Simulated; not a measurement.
MnS: collinear spin orders tried at one rock-salt geometry (relaxed with PBEsol; its cubic edge of 4.92 Å is well below the measured one), each a single point not checked for lower states; spin gives the starting moment in μB.

A:
```yaml
crystal:
  lattice:
    - [0.00000, 2.45970, 2.45970]
    - [2.45970, 0.00000, 2.45970]
    - [2.45970, 2.45970, 0.00000]
  atoms:
    - { symbol: Mn, position: [0.00000, 0.00000, 0.00000], spin: 3.8 }
    - { symbol: S, position: [0.50000, 0.50000, 0.50000], spin: 0.2 }
```

B:
```yaml
crystal:
  lattice:
    - [1.73927, 1.00417, 5.68043]
    - [-1.73927, 1.00417, 5.68043]
    - [0.00000, -2.00833, 5.68043]
  atoms:
    - { symbol: Mn, position: [0.00000, 0.00000, 0.00000], spin: 3.8 }
    - { symbol: S, position: [0.75000, 0.75000, 0.75000], spin: 0.2 }
    - { symbol: Mn, position: [0.50000, 0.50000, 0.50000], spin: -3.8 }
    - { symbol: S, position: [0.25000, 0.25000, 0.25000], spin: -0.2 }
```

C:
```yaml
crystal:
  lattice:
    - [3.47854, 0.00000, 0.00000]
    - [0.00000, 3.47854, 0.00000]
    - [0.00000, 0.00000, 4.91939]
  atoms:
    - { symbol: Mn, position: [0.00000, 0.00000, 0.00000], spin: 3.8 }
    - { symbol: S, position: [0.00000, 0.00000, 0.50000], spin: 0.2 }
    - { symbol: Mn, position: [0.50000, 0.50000, 0.50000], spin: -3.8 }
    - { symbol: S, position: [0.50000, 0.50000, 0.00000], spin: -0.2 }
```

### Question
Put the candidates in order of energy, lowest first, for plane-wave PAW r²SCAN.

### Answer
B (0 meV/atom), C (67 meV/atom), A (82 meV/atom)

Largest site moments (Löwdin): A 4.34, B 4.34, C 4.37 μB.

In this compressed cell A (ferromagnetic) and C come out metallic, while B has a gap of 1.07 eV on its mesh. The energy differences hold for this cell and shouldn't be taken as those at the measured volume. B is the lowest of the three orders tried, not a proven ground state.

Potentials: the later of the program's two PAW sets.
